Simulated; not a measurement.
An input:

Input:
```yaml
crystal:
  lattice:
    - [4.1081782122, 0.0, 0.0]
    - [-2.0540891061, 3.5577866951, 0.0]
    - [0.0, 0.0, 5.6422963151]
  atoms:
    - { symbol: Sb, position: [0.3333333333, 0.6666666667, 0.25] }
    - { symbol: Sb, position: [0.6666666667, 0.3333333333, 0.75] }
    - { symbol: Pd, position: [0.0, 0.0, 0.0] }
    - { symbol: Pd, position: [0.0, 0.0, 0.5] }
kpoints:
  mp_grid: { grid: [12, 12, 7] }
hamiltonian:
  xc: r2scan
  pseudopotentials: { kind: paw }
scf:
  occupations: { method: gaussian, width: 0.05 }
relax:
  f_tol: 0.01
  max_steps: 60
  cell: { stress_tol: 0.008 }
output: { eigenvalues: true }
```

Question: How many symmetry operations and irreducible k-points will the run report?

Answer: 24 operations, 76 of 1008 k-points.

Question: With a cutoff of 500 eV, how many plane waves at Γ?

Answer: 2091.

It took roughly 120 core-seconds on shared server cores.

Space group P6_3/mmc (NiAs type). The first step of the workflow began from a Materials Project structure, measured or hypothetical; the Crystallography Open Database files this formula in space group No. 194, but the cells were not matched. Whether it is the stable phase at ambient conditions was not checked. The r²SCAN relaxation kept the symmetry of its start; whether a distortion lowers the energy is not shown. The run is not spin-polarised. Spin–orbit coupling is left out wherever it is not named.

Potentials: the later of the program's two PAW sets.

The program is a plane-wave DFT code.
